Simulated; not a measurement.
With PBE (plane waves, PAW), MgSe in the wurtzite structure (P6_3mc) relaxes to a = 4.257 Å, c = 6.865 Å. Mg has 4 nearest neighbours from 2.59 Å (tetrahedral); Se has 4 nearest neighbours from 2.59 Å (tetrahedral). Its formation energy from the elements is -1.26 eV/atom, with no fitted shifts.

It is gapped at this level: 2.56 eV (direct). The valence maximum lies at Γ and the conduction minimum at Γ.

The workflow started from a Materials Project entry (that database holds measured and hypothetical structures alike); the Crystallography Open Database copy checked does not list it. COD files the formula under space group No. 225. Whether it is the stable phase at ambient conditions was not checked. The cell was relaxed with PBE under the symmetry of its start; whether a distortion lowers the energy is not shown. The references are the lowest solids computed at this level, not always the standard phases. Scalar-relativistic: spin–orbit coupling is off unless named, which matters more the heavier the elements.

Potentials: the earlier of the program's two PAW sets.
